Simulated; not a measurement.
Trial structure of SiGe, not yet relaxed:

```xyz
8
Lattice="3.7565 0.0000 0.0000 -1.8782 3.2532 0.0000 0.0000 0.0000 12.2997" Properties=species:S:1:pos:R:3 pbc="T T T"
Si    1.8782    1.0844   10.3811
Si    0.0000    2.1688    4.2313
Si    0.0000    0.0000    7.3069
Si    0.0000    0.0000    1.1571
Ge    1.8782    1.0844    8.0683
Ge    0.0000    2.1688    1.9185
Ge    0.0000    0.0000    4.9928
Ge    0.0000    0.0000   11.1426
```

Method: DFT PBE, scalar-relativistic, plane waves, PAW. Settings: cutoff 420 eV, Γ-centred mesh 6×6×2 on the computed 8-atom cell, Gaussian smearing of 0.10 eV; no spin polarisation.

The zero of energy is the elements' standard structures at the same level; no fitted shifts are applied.

Question: Estimate its pressure, forces and energy as it stands.

Answer: The pressure is 16.1 GPa (the mean over three directions, positive in compression), the largest force is 0.24 eV/Å, and the energy is +0.17 eV/atom against the elements. The shortest distance is 2.30 Å.

Question: Is it a good guess?

Answer: A fair one: relaxing gains about 0.15 eV/atom in 9 ionic steps and ends at +0.029 eV/atom on the finer mesh. The symmetry stays P6_3mc (No. 186). The volume per atom grows by 16.7 %, from 18.8 to 21.9 Å³. The shortest distance goes from 2.30 Å (Si–Ge) to 2.42 Å (Si–Ge). Conventional cell: a = 3.951 Å, c = 12.973 Å. Around Si on its first site lie 4 Ge at 2.42–2.44 Å; around Si on its second site lie 4 Ge at 2.42 Å; Ge on its first site is surrounded by 4 Si at 2.42–2.44 Å; 1 more site not described.

The last run used a 12×12×4 mesh (in the run's order of axes) for its 8-atom cell and Gaussian smearing of 0.02 eV. The relaxation can't lower the symmetry of the start, and the grade says only how near the guess is to its own end. A later test with randomly moved atoms came back to the same energy, though modes that don't fit the test's cell weren't probed.

Wall times with 8 atoms in the input, where recorded: PBE single point, 13 s; PBE cell relaxation (2 runs), 83 s to 4.8 min each. They ran on one thread of Arm Neoverse N1. Launch command: `dft run input.yaml --threads 1 --pin off --max-ram 2560MiB --backend cpu --events-out ev --progress --plain --runs-dir out`. Each time covers all that its run computed. The hosts were shared, so the times are rough. The program was a development build.
